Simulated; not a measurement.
Question: ZrO2 in space group Pca2_1 (No. 29; Zr on 4a, O on 4a, O on 4a) is relaxed with the unnamed program at the PBEsol level (PAW). What lattice parameters of the conventional cell result?

Answer: a = 5.257 Å, b = 5.050 Å, c = 5.071 Å.

Question: Give the free coordinates with the occupied sites.

Answer: In one choice of origin and axes:

| atom | site | symmetry | x | y | z |
|---|---|---|---|---|---|
| Zr | 4a | 1 | 0.4687 | 0.7328 | 0.2473 |
| O | 4a | 1 | 0.2681 | 0.4619 | 0.0001 |
| O | 4a | 1 | 0.6329 | 0.0700 | 0.1086 |

Question: Is it a metal or does it have a gap at this level?

Answer: A gap of 3.86 eV, indirect.

Symmetry was held in the PBEsol relaxation. No spin polarisation was allowed. Scalar-relativistic: spin–orbit coupling is off unless named, which matters more the heavier the elements.

Potentials: the earlier of the program's two PAW sets. The files were generated under PBE; for other functionals the program regenerates the frozen cores, and for LDA and PBEsol the local potential too.
